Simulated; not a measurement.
Q: GeTe (rock salt, Fm-3m) is relaxed with PBE (plane waves, PAW). What lattice parameters of the conventional cell result?

A: a = 6.015 Å.

Q: Is it a metal or does it have a gap at this level?

A: A gap of 0.38 eV, direct.

This is a known high-temperature phase of the composition, computed here at zero pressure and temperature. Symmetry was held in the PBE relaxation. At this level the phase is dynamically unstable (imaginary phonons). Spin–orbit coupling is left out wherever it is not named.

Potentials: the later of the program's two PAW sets.
